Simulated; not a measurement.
NbO$_{2}$:
```xyz
3
Lattice="1.5335 0.8854 5.3678 -1.5335 0.8854 5.3678 0.0000 -1.7707 5.3678" Properties=species:S:1:pos:R:3 pbc="T T T"
Nb     0.0000     0.0000     0.0000
O      0.0000     0.0000     4.2766
O      0.0000     0.0000    11.8268
```

Relaxed with PBE. Special points in fractions of this cell's reciprocal vectors: Γ (0.000, 0.000, 0.000); T (0.500, 0.500, 0.500); H2 (0.815, 0.185, 0.500); H0 (0.500, -0.185, 0.185); L (0.500, 0.000, 0.000); S0 (0.342, -0.342, 0.000); S2 (0.658, 0.000, 0.342); F (0.500, 0.000, 0.500).

Problem. List the band energies nearest the Fermi level at these points for PBE (plane waves, PAW).

Solution. In eV from the Fermi level; about four levels below and three above (degenerate sets whole), none deeper than 8.9 eV; points with the same levels are listed once.

```json
[
 {"k": "Γ", "below": "-3.68 -3.68 -0.11 -0.11", "above": "1.68 3.54 4.78 4.78"},
 {"k": "T", "below": "-3.69 -3.69 -0.10 -0.10", "above": "1.67 4.78 4.78"},
 {"k": "H2", "below": "-5.80 -5.10 -4.89 -4.17", "above": "0.46 1.21 1.42"},
 {"k": "L", "below": "-5.23 -4.16 -4.07 -0.33", "above": "1.81 1.89 4.75"},
 {"k": "S0", "below": "-5.82 -4.99 -4.99 -4.19", "above": "0.47 1.28 1.34"},
 {"k": "F", "below": "-5.28 -4.20 -4.02 -0.50", "above": "1.83 1.89 4.86"}
]
```

Space group R-3m. The cell is a constructed one: a structure type filled with these elements; neither database checked (COD, Materials Project) lists it. COD files the formula under space group No. 88, so this cell is another polymorph or a model. Whether it is the stable phase at ambient conditions was not checked. Symmetry was held in the PBE relaxation; whether a distortion lowers the energy is not shown. The run is not spin-polarised. A crystal of weakly bound layers computed without a dispersion correction: the cell and the soft elastic constants depend strongly on that. With an odd number of electrons in the cell and no spin polarisation, the count alone makes it a metal. Spin–orbit coupling is left out wherever it is not named.

Potentials: the later of the program's two PAW sets.
